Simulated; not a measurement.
An input for a plane-wave PAW code:

```yaml
crystal:
  lattice:
    - [2.1394544931, 1.2352146277, 6.4202247123]
    - [-2.1394544931, 1.2352146277, 6.4202247123]
    - [0.0, -2.470429255, 6.4202247124]
  atoms:
    - { symbol: Li, position: [0.5, 0.5, 0.5] }
    - { symbol: Ac, position: [0.0, 0.0, 0.0] }
    - { symbol: S, position: [0.2511448439, 0.2511448439, 0.2511448439] }
    - { symbol: S, position: [0.7488551561, 0.7488551561, 0.7488551561] }
basis:
  ecutwfc: 600
  ecutrho_ratio: 5
kpoints:
  mp_grid: { grid: [6, 6, 6] }
hamiltonian:
  xc: lda
scf:
  occupations: { method: gaussian, width: 0.05 }
output:
  forces: true
  stress: true
  eigenvalues: true
relax:
  f_tol: 0.04
  max_steps: 40
  cell: { stress_tol: 0.4, fix: [volume] }
```

The start was a prototype's sites filled with these elements, not a measured cell.

Q: Predict the main results.

A: Energy lowered by 4.8 meV/atom, pressure -3.1 GPa, gap on the mesh 2.43 eV (LDA, scalar-relativistic).

Output, machine lines left out:

```
Pseudopotentials: kind: paw
Pseudopotential: Li, paw, valence charge 3, recommended cutoff 420 eV (normal), Li.paw
Pseudopotential: Ac, paw, valence charge 21, recommended cutoff 590 eV (normal), Ac.paw
Pseudopotential: S, paw, valence charge 6, recommended cutoff 420 eV (normal), S.paw
Crystal: 4 atoms, lattice volume = 101.800 Å³
Basis set: ecut = 600 eV, 3421 PW (Γ), FFT grids on a1−a3, a2−a3, a3
Bands: 22, of which v1, the nominal top of the filled ones, is band 18 counted from 1 (17 counted from 0)
Symmetry: 12 space group operations
Space group: R-3m (ITA 166), of the structure as read, at distance tolerance 4.7e-5 Å
k-points: 32 of 216
Initial density: superposition of atomic densities (chi_scale 0.1, normalization cell, long waves kept (reshape's long-wave potential 0.03 eV rms))
Initial wavefunctions: pseudopotential atomic-orbital guess
Functional: x = slater, c = lda
```

```
SCF iter   1: F=—  HF=-17625.762384 eV  |F-HF|=—  |Δ(HF+E_count)|=         —  Δρ=4.28e-2  dr2=6.16e0
SCF iter   2: F=—  HF=-17624.220754 eV  |F-HF|=—  |Δ(HF+E_count)|=    1.54e0  Δρ=1.52e-2  dr2=5.89e-1
SCF iter   3: F=—  HF=-17624.038720 eV  |F-HF|=—  |Δ(HF+E_count)|=   1.82e-1  Δρ=5.96e-3  dr2=5.34e-2
SCF iter   4: F=—  HF=-17624.028100 eV  |F-HF|=—  |Δ(HF+E_count)|=   1.06e-2  Δρ=1.56e-3  dr2=2.96e-3
SCF iter   5: F=—  HF=-17624.028514 eV  |F-HF|=—  |Δ(HF+E_count)|=   4.13e-4  Δρ=3.16e-4  dr2=1.12e-4
SCF iter   6: F=—  HF=-17624.028562 eV  |F-HF|=—  |Δ(HF+E_count)|=   4.82e-5  Δρ=4.78e-5  dr2=1.98e-6
SCF iter   7: F=—  HF=-17624.028555 eV  |F-HF|=—  |Δ(HF+E_count)|=   7.22e-6  Δρ=1.16e-5  dr2=1.32e-7
SCF iter   8: F=-17624.028555 eV  HF=-17624.028555 eV  |F-HF|=7.71e-10  |Δ(HF+E_count)|=   3.32e-8  Δρ=1.83e-6  dr2=4.88e-9
SCF 1 converged in 8 iterations: F = -17624.028555 eV  dr2 = 4.88e-9
relax step   1: F+E_penalty+E_count = -17624.02855486 eV  Δ(F+E_penalty+E_count) = +0.000e0 eV  max|allowed force component| = 3.129e-1 eV/Å  Δτ_max = 0.0000 Å  P = -1.763 GPa  Ω = 101.800 Å³  fix = [volume]  reactions: volume -1.763 GPa  (8 SCF iters, dr2 threshold 1.00e-7 eV, accepted)
...
SCF 2 converged in 6 iterations: F = -17623.978964 eV  dr2 = 2.50e-8
SCF 3 converged in 7 iterations: F = -17624.047574 eV  dr2 = 4.11e-10
...
SCF iter   1: F=—  HF=-17624.047582 eV  |F-HF|=—  |Δ(HF+E_count)|=         —  Δρ=5.07e-5  dr2=3.25e-8
SCF iter   2: F=—  HF=-17624.047578 eV  |F-HF|=—  |Δ(HF+E_count)|=   3.83e-6  Δρ=2.55e-5  dr2=8.40e-9
SCF iter   3: F=-17624.047579 eV  HF=-17624.047579 eV  |F-HF|=8.00e-11  |Δ(HF+E_count)|=   7.23e-7  Δρ=3.36e-7  dr2=1.15e-10
SCF 4 converged in 3 iterations: F = -17624.047579 eV  dr2 = 1.15e-10
```

```
SCF converged after 3 iterations
Free energy (F): -17624.047579 eV
E sigma→0 (E₀):  -17624.047579 eV
Fermi energy:    7.409037 eV
--- Per-component energies (eV) ---
  E_band       = -791.457872
  E_kinetic    = 633.698446
  E_local      = -4430.594127  (includes V_loc(G=0)·N_el)
  E_nonlocal   = 664.191215
  E_hartree    = 1609.525739
  E_xc         = -817.462463
  E_vxc        = -415.816185  (∫ρ·V_xc dr)
  E_paw        = -12453.356906  (= ΣΔE_a)
  E_vpaw       = -461.989128  (= ΣTr[D̂ρ^β])
  E_aug_tail   = 0.000634  (compensation charges beyond the density's cutoff)
  E_ewald      = -2830.716109
  E_core_change = 0.665992  (= ΣΔE_core)
  E_smearing   =  0.000000  (= −TS)
--- Forces (eV/Å), atoms counted from 1 ---
  atom   1  Li     0.00000000     0.00000000     0.00000000
  atom   2  Ac     0.00000000     0.00000000     0.00000000
  atom   3  S      0.00000000     0.00000000     0.02094368
  atom   4  S      0.00000000     0.00000000    -0.02094368
--- Stress (GPa, compression-positive) ---
       -3.166543       0.000000       0.000000
        0.000000      -3.166543       0.000000
        0.000000       0.000000      -3.067305
  P = ⅓ Tr σ = -3.1335 GPa (-31.335 kbar)
--- Relaxed structure (3 steps of the walk, 2 accepted, 1 SCFs on fresh bases) ---
  F+E_penalty+E_count = -17624.04757881 eV   max|allowed force component| = 2.094e-2 eV/Å   (the final SCF, on the basis selected at the relaxed cell)
  cell:  # Å, volume = 101.7998 Å³
    - [2.15539, 1.24442, 6.32563]
    - [-2.15539, 1.24442, 6.32563]
    - [0.00000, -2.48883, 6.32563]
  atoms:
    - { symbol: Li, position: [0.50000, 0.50000, 0.50000] }
    - { symbol: Ac, position: [0.00000, 0.00000, 0.00000] }
    - { symbol: S, position: [0.24824, 0.24824, 0.24824] }
    - { symbol: S, position: [0.75176, 0.75176, 0.75176] }
```

Semilocal functionals underestimate band gaps, commonly by a third or more. For elements this heavy, spin–orbit coupling would shift levels and gaps; it isn't included here.

Wall-clock times with 4 atoms in the input: LDA fixed-volume relaxation, 19 s; LDA single point, 20 s. They ran on 4 threads (processor not recorded). This isn't a like-for-like benchmark. The program was a development build.
